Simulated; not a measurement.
The relaxed structure here is a generated cell of AlP: the first start was made by placing the elements on the sites of a structure type, and the end was not matched to a known phase here, so it may be hypothetical. Known forms of AlP include space group No. 216.

A relaxed structure of AlP. Method: PBEsol (plane waves to 420 eV, PAW, scalar-relativistic).

```xyz
2
Lattice="-1.7154 1.7154 2.9415 1.7154 -1.7154 2.9415 1.7154 1.7154 -2.9415" Properties=species:S:1:pos:R:3 pbc="T T T"
Al     0.0000     0.0000     1.6785
P      0.0000     0.0000     5.1851
```

Task: Determine the symmetry and give the standard cell with its independent sites.

Result: Space group I4mm (No. 107); a = b = 3.4308 Å, c = 5.8831 Å, α = β = γ = 90.00°

| atom | site | symmetry | x | y | z |
|---|---|---|---|---|---|
| Al | 2a | 4mm | 0.0000 | 0.0000 | 0.2853 |
| P | 2a | 4mm | 0.0000 | 0.0000 | 0.8814 |

Task: Give the shortest distances between elements (the closest pairs, up to four, under 3.6 Å).

Result: Al–P 2.38 Å; P–P 3.43 Å; Al–Al 3.43 Å.

```json
{
 "volume_per_atom": "17.31 Å³",
 "band_gap": "no gap (metallic)",
 "Density of states at the Fermi level": "about 0.32 states/eV/atom (0.05 eV Fermi–Dirac broadening, 19×19×19 k-mesh)"
}
```

No spin polarisation in the result.

The run could not lose the symmetry of its start, so the end can be a saddle point.

It was reached from a disturbed copy of a P-6m2 (No. 187) cell (AFLOW prototype AB_hP2_187_d_a (B_h, as in WC)), against which it lies -0.18 eV/atom.
